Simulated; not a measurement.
An unnamed-code run. Input:

Unnamed-code input:
```yaml
crystal:
  lattice:
    - [0.0, 3.651915, 3.651915]
    - [3.651915, 0.0, 3.651915]
    - [3.651915, 3.651915, 0.0]
  atoms:
    - { symbol: Ce, position: [0.0, 0.0, 0.0] }
    - { symbol: Cd, position: [0.5, 0.5, 0.5] }
    - { symbol: Cd, position: [0.75, 0.75, 0.75] }
    - { symbol: Cd, position: [0.25, 0.25, 0.25] }
kpoints:
  mp_grid: { grid: [10, 10, 10] }
hamiltonian:
  xc: r2scan
  pseudopotentials: { kind: paw }
magnetization: { spin_polarized: true }
scf:
  occupations: { method: gaussian, width: 0.1 }
relax:
  f_tol: 0.01
  max_steps: 60
  cell: { stress_tol: 0.008 }
output: { eigenvalues: true, populations: true }
```

Output (shortened):

```
Relaxation: its limit of steps is 60 (relax.max_steps)
Ce: projections on atomic orbitals take those of the free atom [Kr 4d10] 4f1 5s2 5p6 5d1 6s2, of charge +0.00 (hamiltonian.pseudopotentials.projection_atoms) …
Pseudopotentials: kind: paw
Pseudopotential: Ce, paw, valence charge 12
Pseudopotential: Cd, paw, valence charge 20
Functional definition: r2SCAN
Crystal: 4 atoms, lattice volume = 97.407 Å³
Basis set: ecut = 500 eV, 2445 PW (Γ), exchange–correlation on 160×160×160 points (64 copies of the dense FFT grid, shifted against one another)
Bands: 46, of which v1, the nominal top of the filled ones, is band 36 counted from 1 (35 counted from 0)
Symmetry: 48 space group operations
Space group: Fm-3m (ITA 225), of the structure as read, at distance tolerance 4.6e-5 Å
k-points: 47 of 1000
PAW frozen core: Ce, regenerated for the run's functional
PAW frozen core: Cd, regenerated for the run's functional
Initial density: superposition of atomic densities (chi_scale 0.1, normalization cell, long waves kept (reshape's long-wave potential 0.00 eV rms))
Initial wavefunctions: pseudopotential atomic-orbital guess
Eigensolver: davidson
Functional: x = r2scan, c = r2scan; τ floored in thin density (d = 2e-4 eV/Å³)
Mixer restart at iter 1: flushing history
all-band conjugate gradients solve this SCF's bands
spin=Collinear: Kerker preconditioning applied to the charge; magnetization (m = ρ↑ − ρ↓) channel mixes plain (no charge-response kernel on spin).
Mixer restart at iter 4: flushing history
Mixer restart at iter 13: flushing history
Mixer restart at iter 14: flushing history
Mixer restart at iter 15: flushing history
SCF 1 converged in 20 iterations: F = -31395.521643 eV  dr2 = 9.13e-9
relax step   1: F+E_penalty+E_count = -31395.52164295 eV  Δ(F+E_penalty+E_count) = +0.000e0 eV  max|allowed force component| = 6.939e-18 eV/Å  Δτ_max = 0.0000 Å  P = -0.068 GPa  Ω = 97.407 Å³  (20 SCF iters, dr2 threshold 1.00e-7 eV, accepted)
density extrapolation: transplant  |δρ|_rms = 3.888e-2 e/Å³  SAD shift = 1.244e-3 e/Å³
Crystal: 4 atoms, lattice volume = 97.245 Å³
Initial density: handed on by an earlier stage of this run
Starting moments: …; this step starts from the density that it was given
Initial wavefunctions: those handed on with the density
spin=Collinear: Kerker preconditioning applied to the charge; magnetization (m = ρ↑ − ρ↓) channel mixes plain (no charge-response kernel on spin).
SCF 2 converged in 9 iterations: F = -31395.521746 eV  dr2 = 6.15e-10
relax step   2: F+E_penalty+E_count = -31395.52174581 eV  Δ(F+E_penalty+E_count) = -1.029e-4 eV  max|allowed force component| = 1.503e-17 eV/Å  Δτ_max = 0.0000 Å  P = +0.030 GPa  Ω = 97.245 Å³  energy of the carried Pulay correction = +8.331e-5 eV  (9 SCF …
density extrapolation: transplant  |δρ|_rms = 3.888e-2 e/Å³  SAD shift = 3.766e-4 e/Å³
Crystal: 4 atoms, lattice volume = 97.294 Å³
spin=Collinear: Kerker preconditioning applied to the charge; magnetization (m = ρ↑ − ρ↓) channel mixes plain (no charge-response kernel on spin).
SCF 3 converged in 8 iterations: F = -31395.521725 eV  dr2 = 1.47e-9
relax step   3: F+E_penalty+E_count = -31395.52172515 eV  Δ(F+E_penalty+E_count) = +2.066e-5 eV  max|allowed force component| = 1.489e-17 eV/Å  Δτ_max = 0.0000 Å  P = +0.000 GPa  Ω = 97.294 Å³  energy of the carried Pulay correction = +5.810e-5 eV  (8 SCF …
Crystal: 4 atoms, lattice volume = 97.294 Å³
Initial wavefunctions: pseudopotential atomic-orbital guess (no wavefunctions were taken with the density)
spin=Collinear: Kerker preconditioning applied to the charge; magnetization (m = ρ↑ − ρ↓) channel mixes plain (no charge-response kernel on spin).
SCF 4 converged in 9 iterations: F = -31395.521646 eV  dr2 = 2.07e-13
relax step   4: F+E_penalty+E_count = -31395.52164617 eV  Δ(F+E_penalty+E_count) = +7.899e-5 eV  max|allowed force component| = 1.156e-17 eV/Å  Δτ_max = 0.0000 Å  P =  0.000 GPa  Ω = 97.294 Å³  stress off target by 4.46e-4 GPa  SCF on the basis re-selected at …
the relaxation's final electronic state is not compared with the one that a single-point calculation of its input finds at the relaxed geometry …
SCF converged after 9 iterations
Stability not checked (another_mixer)
Magnetization: -1.1488 μB (35.4256 up, 36.5744 down)
Absolute magnetization: 1.1758 μB (∫|ρ↑−ρ↓|, with the PAW one-centre terms)
Spin contamination: 0.0147 ħ² per cell (⟨S²⟩ above its minimum at these occupations)
Per-site moments (μB) at R_I (Å): [(-1.0283664005311308, 1.3040876332057771), (0.0007477146013890036, 1.3040876332057776), (-0.018185535001944794, 1.3040876332057771), (-0.018185535001944926, 1.3040876332057778)]
Free energy (F): -31395.521646 eV
Harris-Foulkes:  -31395.521646 eV  (|F-HF|=0.00e0)
Internal energy: -31395.512303 eV  (E = F + TS)
E sigma→0 (E₀):  -31395.516975 eV
Entropy (-TS):   -0.009343 eV (-2.336 meV/atom)
Fermi energy:    14.094702 eV
--- Per-component energies (eV) ---
  E_band       = -1292.995267
  E_kinetic    = 1882.846009
  E_local      = -9992.994007  (includes V_loc(G=0)·N_el)
  E_nonlocal   = 60.316978
  E_hartree    = 4667.733369
  E_xc         = -724.326331
  E_vxc        = -1017.334288  (∫ρ·V_xc dr)
  E_paw        = -17810.777654  (= ΣΔE_a)
  E_vpaw       = -1629.281399  (= ΣTr[D̂ρ^β])
  E_aug_tail   = 0.000017  (compensation charges beyond the density's cutoff)
  E_vtau       = 67.984700  (kinetic-family band-sum trace: ∫τ·v_τ [+ j·A + Jᵃ·Aᵃ] dr)
  E_ewald      = -9476.698749
  E_core_change = -1.611935  (= ΣΔE_core)
  E_smearing   = -0.009343  (= −TS)
  E_closure    =  0.000000  (closes the sum)
  Σ components = -31395.521646   (vs F -31395.521646, Δ=0.00e0)
--- Forces (eV/Å), atoms counted from 1 ---
  atom   1  Ce     0.00000000     0.00000000     0.00000000
  atom   2  Cd     0.00000000     0.00000000     0.00000000
  atom   3  Cd     0.00000000     0.00000000     0.00000000
  atom   4  Cd     0.00000000     0.00000000     0.00000000
  max |Σ_I F_I| component: 9.25e-18 eV/Å
--- Stress (GPa, compression-positive) ---
       -0.000446       0.000000       0.000000
        0.000000      -0.000446       0.000000
        0.000000       0.000000      -0.000446
  P = ⅓ Tr σ = -0.0004 GPa (-0.004 kbar)
  The stress holds the Pulay correction. Without it, at fixed plane waves, as pw.x and ABINIT print it: P = -0.0828 GPa
  The stress includes an estimate of the error left by incomplete SCF convergence (largest component 0.0000 GPa).
--- Band table (eV; the first three rows and the last of 94) ---
  k-point 0 ↑: bands = ["-91.8077", "-91.8074", "-91.6062", "-51.9338", "-51.9338", "-51.9338", "-51.9320", "-51.9320", "-51.9320", "-51.7339", "-51.7339", "-51.7339", "-21.4898", "-4.0929", "-4.0929", "-4.0929", "4.3543", "4.3543", "4.6911", "4.6911", …
  k-point 1 ↑: bands = ["-91.8077", "-91.8075", "-91.6062", "-51.9338", "-51.9338", "-51.9338", "-51.9321", "-51.9321", "-51.9320", "-51.7339", "-51.7338", "-51.7338", "-21.4895", "-4.1003", "-4.0937", "-4.0937", "4.3777", "4.3777", "4.6610", "4.6761", …
  k-point 2 ↑: bands = ["-91.8077", "-91.8075", "-91.6062", "-51.9337", "-51.9336", "-51.9336", "-51.9322", "-51.9322", "-51.9321", "-51.7339", "-51.7338", "-51.7338", "-21.4886", "-4.1194", "-4.0955", "-4.0955", "4.4432", "4.4432", "4.5818", "4.6425", …
  k-point 46 ↓: bands = ["-91.8080", "-91.8080", "-91.6082", "-51.9345", "-51.9341", "-51.9334", "-51.9326", "-51.9316", "-51.9316", "-51.7359", "-51.7358", "-51.7357", "-22.0046", "-4.5490", "-4.5315", "-4.5146", "4.5194", "4.5241", "4.5380", "4.5385", …
  band table: 46 of 46 bands, residual norms ≤ 1.0e-3 eV
--- Relaxed structure (3 steps of the walk, 3 accepted, 1 SCFs on fresh bases) ---
  F+E_penalty+E_count = -31395.52164617 eV   max|allowed force component| = 1.156e-17 eV/Å   (the final SCF, on the basis selected at the relaxed cell)
to start a new deck from the relaxed geometry:
  cell:  # Å, volume = 97.2941 Å³
    - [0.0, 3.6504986476519647, 3.6504986476519647]
    - [3.6504986476519647, 0.0, 3.6504986476519647]
    - [3.6504986476519647, 3.6504986476519647, 0.0]
  atoms:
    - { symbol: Ce, position: [0.0, 0.0, 0.0] }
    - { symbol: Cd, position: [0.5, 0.5, 0.5] }
    - { symbol: Cd, position: [0.7500000000000001, 0.7500000000000001, 0.7500000000000001] }
    - { symbol: Cd, position: [0.25, 0.25, 0.25] }
--- Löwdin populations: 4 sites ---
  site symbol       q [e]    m [muB]
     0     Ce     13.3062    -1.1486
     1     Cd     19.1349     0.0012
     2     Cd     19.1423     0.0061
     3     Cd     19.1423     0.0061
  spilling = 0.017698 (of n_electrons = 72.000000)
```

Cost: about 4 core-minutes (a rough figure) on shared cores.

The workflow started from a Materials Project entry (that database holds measured and hypothetical structures alike); the Crystallography Open Database copy checked does not list it. With Ce and Cd taken as one species the cell has the higher symmetry Im-3m, so it may be an ordered model of a mixed-site phase. Whether it is the stable phase at ambient conditions was not checked. The cell was relaxed with r²SCAN under the symmetry of its start; whether a distortion lowers the energy is not shown. The run shown started spin-polarised (its starting site moments are left out of the input above) and ended ferromagnetic, with the moment on Ce; the last run of the workflow is ferromagnetic, chosen from 2 collinear starts compared on coarse meshes (ties went to the first, and starts can fall back to one state), not a proven ground state. Caveat: open 4f shells can settle in a state that is not the lowest. No Hubbard U is applied. Scalar-relativistic: spin–orbit coupling is off unless named, which matters more the heavier the elements.

Potentials: the later of the program's two PAW sets.

The unnamed code is a plane-wave DFT program.
